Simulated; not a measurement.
CaNbO₂F:
```yaml
crystal:
  lattice:
    - [4.01890, 0.00000, 0.00000]
    - [0.00000, 4.01890, 0.00000]
    - [0.00000, 0.00000, 4.15578]
  atoms:
    - { symbol: Ca, position: [0.50000, 0.50000, 0.50000] }
    - { symbol: Nb, position: [0.00000, 0.00000, 0.00000] }
    - { symbol: O, position: [0.50000, 0.00000, 0.00000] }
    - { symbol: O, position: [0.00000, 0.50000, 0.00000] }
    - { symbol: F, position: [0.00000, 0.00000, 0.50000] }
```

Relaxed with PBEsol. Special points in fractions of this cell's reciprocal vectors: Γ (0.000, 0.000, 0.000); X (0.000, 0.500, 0.000); M (0.500, 0.500, 0.000); Z (0.000, 0.000, 0.500); R (0.000, 0.500, 0.500); A (0.500, 0.500, 0.500).

### Question
List the band energies nearest the Fermi level at these points for the unnamed program at the PBEsol level (PAW).

### Answer
In eV from the Fermi level; about four levels below and three above (degenerate sets whole), none deeper than 8.9 eV; points with the same levels are listed once.

```tsv
k	below	above
Γ	-1.38 -1.38 -1.15 -1.05	0.27 0.70 2.21
X	-5.95 -5.68 -4.89 -0.99	0.84 1.18 1.35
M	-8.15 -6.75 -6.75 -3.92	0.68 1.38 1.38
Z	-5.71 -4.48 -4.48 -0.81	0.01 0.01 1.04
R	-5.88 -5.66 -4.94 -0.10	1.45 1.51 1.56
A	-8.08 -8.08 -5.75 -5.75 -3.86	0.81 1.28 1.28
```

Space group P4/mmm. The start of the workflow was typed in or built on a structure type; neither database checked (COD, Materials Project) lists it. Whether it is the stable phase at ambient conditions was not checked. Symmetry was held in the PBEsol relaxation. At this level the phase is dynamically unstable (imaginary phonons). The workflow began spin-polarised and lost its moments. The cell computed holds one magnetic atom, so no antiferromagnetic order was within reach. Scalar-relativistic: spin–orbit coupling is off unless named, which matters more the heavier the elements.

Potentials: the earlier of the program's two PAW sets. The files were generated under PBE; for other functionals the program regenerates the frozen cores, and for LDA and PBEsol the local potential too.
